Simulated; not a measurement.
Cu3Sb (P6/mmm) was relaxed and computed twice (plane waves, PAW), once with PBE and once with PBEsol.

```
                                                                          run 1                                                        run 2
--------------------  ---------------------------------------------------------  -----------------------------------------------------------
cell                  a = b = 4.533 Å, c = 4.946 Å, α = β = 90.00°, γ = 120.00°  a = b = 4.4469 Å, c = 4.8565 Å, α = β = 90.00°, γ = 120.00°
ΔH_f (eV/atom)                                                             0.42                                                         0.52
B₀ by P(V) fit (GPa)                                                       56.1                                                         69.2
```

Q: Which run used which functional?

A: Run 1 is PBE, run 2 is PBEsol.

Typed or built starts, not in the databases checked: Cu3Sb, P6/mmm (Sb on 1a, Cu on 1b, Cu on 2c). Unstable at this level: Cu3Sb, P6/mmm (Sb on 1a, Cu on 1b, Cu on 2c) with PBEsol. All cells were relaxed under the symmetry of their starts (and spin orders); stability against distortions was not tested throughout. Rows with no word on spin ran without spin polarisation. Scalar-relativistic: spin–orbit coupling is off unless named, which matters more the heavier the elements.

Potentials: the earlier of the program's two PAW sets. The files were generated under PBE; for other functionals the program regenerates the frozen cores, and for LDA and PBEsol the local potential too.

The program is a plane-wave DFT code.

Formation energies count from the lowest solids of the elements computed at the same level, not from gases.
